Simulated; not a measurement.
Consider the following.

NaLiZnS2:
```
CELL_PARAMETERS angstrom
      3.94364     0.00000     0.00000
     -1.97182     3.41529     0.00000
      0.00000     0.00000     6.75093
ATOMIC_POSITIONS crystal
  Na 0.00000 0.00000 0.02455
  Li 0.33333 0.66667 0.35602
  Zn 0.66667 0.33333 0.61298
  S  0.33333 0.66667 0.73501
  S  0.66667 0.33333 0.27143
```

This is the r²SCAN-relaxed structure.

All from DFT-r²SCAN with PAW potentials, unless another level is named. Estimate the Bader charges.

Na +0.86, Li +0.87, Zn +0.90, S -1.45 to -1.18 e.

Space group P3m1. The first step of the workflow began from a Materials Project structure, measured or hypothetical; the Crystallography Open Database copy checked does not list it. Its standing as an ambient phase is unchecked. Symmetry was held in the r²SCAN relaxation; its stability against distortions is not shown here.

Potentials: the later of the program's two PAW sets.
